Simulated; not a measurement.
Cu Kα1 powder pattern (kinematic, no thermal factors).
2θ (°) (relative intensity): 21.06 (7), 29.82 (100), 36.90 (61), 42.48 (14), 42.87 (2), 47.87 (2), 48.14 (28), 57.50 (34), 57.82 (1), 61.93 (1), 62.16 (26), 66.48 (11), 69.95 (9), 74.33 (2), 78.54 (7), 81.81 (6), 82.15 (12), 86.19 (11)

The pattern is computed from a structure relaxed with DFT PBE, scalar-relativistic, plane waves, PAW. No spin polarisation. Its elements are Hf, Ti.

Problem. Give the structure.

Solution. HfTi.
Space group P6_3/mmc (No. 194). a = 4.868 Å, b = 4.868 Å, c = 4.253 Å, α = 90.00°, β = 90.00°, γ = 120.00°
| atom | site | symmetry | x | y | z |
| --- | --- | --- | --- | --- | --- |
| Hf | 2c | -6m2 | 0.3333 | 0.6667 | 0.2500 |
| Ti | 2b | -6m2 | 0.0000 | 0.0000 | 0.2500 |

A pattern alone doesn't exclude other cells with like lines; this is the one computed.

Another cell of HfTi relaxed alike, in P6/mmm, lies 0.31 eV/atom lower, so this cell isn't the stable form at this level.

The structure comes from a generated guess; another structure or a mixture of phases may lie lower.

Wall times, where recorded: PBE single point (4 atoms), 1.8 min; PBE cell relaxation (2 runs, 2 to 4 atoms), 72 s to 2.5 min each. They ran on one thread of Arm Neoverse V2. The times give a sense of scale, and aren't a controlled comparison. The hosts were shared, and the program was a development build.
